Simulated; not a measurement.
Sc₂CTe₂:
```yaml
crystal:
  lattice:
    - [3.42042, 0.00000, 0.00000]
    - [-1.71021, 2.96217, 0.00000]
    - [0.00000, 0.00000, 40.00000]
  atoms:
    - { symbol: Te, position: [0.33333, 0.66667, 0.41170] }
    - { symbol: Sc, position: [0.66667, 0.33333, 0.46970] }
    - { symbol: C, position: [0.00000, 0.00000, 0.50000] }
    - { symbol: Sc, position: [0.33333, 0.66667, 0.53030] }
    - { symbol: Te, position: [0.66667, 0.33333, 0.58830] }
```
The layer is periodic in x and y and isolated along z.

Relaxed with PBE.

Question: Decompose the optical modes at Γ and say which are infrared and Raman allowed.

Answer: Point group -3m: 2A1g + 2A2u + 2Eg + 2Eu. Infrared: A2u, Eu. Raman: A1g, Eg.

Question: Assign frequencies (DFPT, PBE in a plane-wave PAW code).

Answer: Eg 43, Eu 83, A1g 91, A2u 166, Eg 197, A1g 338, Eu 390, A2u 521 cm⁻¹.

Space group P-3m1 (M2XT2 MXene (fcc sites)-type). The layer was typed in or built on a layer type; whether it exists free-standing was not checked. The PBE relaxation kept the symmetry of its start; its stability against distortions is not shown here. No spin polarisation was allowed. As this level gives no gap, phonon frequencies hold no LO–TO term and depend on the k-mesh and smearing (Fermi–Dirac, 0.1 eV here). Scalar-relativistic: spin–orbit coupling is off unless named, which matters more the heavier the elements.

Potentials: the later of the program's two PAW sets.
